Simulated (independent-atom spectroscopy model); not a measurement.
**Ion backscattering of TlI₃**

Material: TlI₃, density 5.829 g/cm³ (from a DFT-relaxed cell). Calculated for a thin film: kinematic factor at the mean atomic weight, Rutherford cross section in the laboratory frame with L'Ecuyer screening, area = atoms × cross section. Energy loss, isotope splitting and nuclear resonances are left out, resolution is ideal, and atoms about as light as the ion give no peak.

Conditions: 2 MeV ⁷Li ions, scattering angle 170°.

| energy (keV) | assignment | relative intensity | kinematic factor | cross section (b/sr) |
| --- | --- | --- | --- | --- |
| 1606 | I | 100.0 | 0.8028 | 8.14 |
| 1745 | Tl | 77.3 | 0.8726 | 18.9 |
